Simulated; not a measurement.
Total density of states per atom from plane-wave PAW r²SCAN, in 0.25 eV bins, energy from the Fermi level:

(E (eV), states/eV/atom): (-7.50, 0.00); (-7.25, 0.01); (-7.00, 0.02); (-6.75, 0.03); (-6.50, 0.05); (-6.25, 0.07); (-6.00, 0.09); (-5.75, 0.17); (-5.50, 0.28); (-5.25, 0.33); (-5.00, 0.47); (-4.75, 0.70); (-4.50, 0.45); (-4.25, 0.38); (-4.00, 0.75); (-3.75, 0.80); (-3.50, 0.48); (-3.25, 0.19); (-3.00, 0.06); (-2.75, 0.02); (-2.50, 0.01); (-2.25, 0.00); (-2.00, 0.28); (-1.75, 3.77); (-1.50, 0.07); (-1.25, 0.11); (-1.00, 0.17); (-0.75, 0.20); (-0.50, 0.24); (-0.25, 0.30); (0.00, 0.38); (0.25, 0.77); (0.50, 2.67); (0.75, 0.63); (1.00, 0.36); (1.25, 0.41); (1.50, 1.67); (1.75, 0.30); (2.00, 2.61); (2.25, 3.30); (2.50, 1.00); (2.75, 1.54); (3.00, 1.72); (3.25, 0.55)

### Question
Which compound is it?
A) EuHg2, Cmmm (Eu on 2a, Hg on 4j)
B) NdH2, fluorite
C) KF, rock salt
D) B, diamond

### Answer
B, NdH2, fluorite. Within 0.5 eV of the Fermi level: Nd 4f 82 %, Nd 5d 17 %. Projections are on Löwdin-orthogonalised atomic valence shells; empty p or d shells of many metals are not among them.

Space group Fm-3m (fluorite). The workflow started from a Materials Project entry (that database holds measured and hypothetical structures alike); the Crystallography Open Database files this formula in space group No. 225, but the cells were not matched. Whether it is the stable phase at ambient conditions was not checked. The r²SCAN relaxation kept the symmetry of its start; its stability against distortions is not shown here. Spin order of the final state: ferromagnetic, chosen from 3 collinear starts compared on coarse meshes (ties went to the first, and starts can fall back to one state), not a proven ground state. The 4f shell is in the valence, and the state reached may lie above the lowest one. Other orbital occupations within this spin state were not tried. No Hubbard U is applied. Spin–orbit coupling is left out wherever it is not named.

Potentials: the later of the program's two PAW sets.
